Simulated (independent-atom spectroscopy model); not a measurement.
# Co₂P₂O₇: X-ray fluorescence

Material: Co₂P₂O₇, density 3.877 g/cm³ (from a cell in the Crystallography Open Database). Simulated primary fluorescence of a thick homogeneous sample (Sherman equation, xraylib cascade cross sections); no secondary enhancement or detector response. Only a fixed set of main lines is modelled (Kα, Kβ; from Sc Lℓ, Lη, Lα, Lβ1-4,6,15, Lγ1-3; from Gd Mα and Mβ, which are rough), and Siegbahn partners within 80 eV are merged at their weighted mean. Lines under 1 keV or 0.3 % are left out.

Conditions: 22.163 keV photons, incidence 45°, take-off 45° from the surface.

```
energy (keV)  assignment  relative intensity  depth (μm)
       6.925    Co Kα1,2               100.0          27
       7.649    Co Kβ1,3                17.1          35
```

The depth is the 1/e sampling depth of each line in this geometry.

No peak is listed for P, O: its lines are not excited, lie outside the range or fall under the cut.
